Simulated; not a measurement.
Question: SnS in space group Cmcm (No. 63; Sn on 4c, S on 4c) is relaxed with plane-wave PAW LDA. What lattice parameters of the conventional cell result?

Answer: a = 3.681 Å, b = 10.897 Å, c = 5.572 Å.

Question: Give the free coordinates with the occupied sites.

Answer: In one choice of origin and axes:

```json
[
 {"atom": "Sn", "site": "4c", "symmetry": "m2m", "x": "0.0000", "y": "0.1428", "z": "0.2500"},
 {"atom": "S", "site": "4c", "symmetry": "m2m", "x": "0.0000", "y": "0.1931", "z": "0.7500"}
]
```

Question: Is it a metal or does it have a gap at this level?

Answer: A gap of 0.13 eV, indirect.

The workflow started from a Materials Project entry (that database holds measured and hypothetical structures alike); the Crystallography Open Database files this formula in space group No. 63, but the cells were not matched. It is not the phase usual at ambient conditions (space group No. 62). The LDA relaxation kept the symmetry of its start; its stability against distortions is not shown here. A crystal of weakly bound layers computed without a dispersion correction: the cell and the soft elastic constants depend strongly on that. Spin–orbit coupling is left out wherever it is not named.

Potentials: the later of the program's two PAW sets.
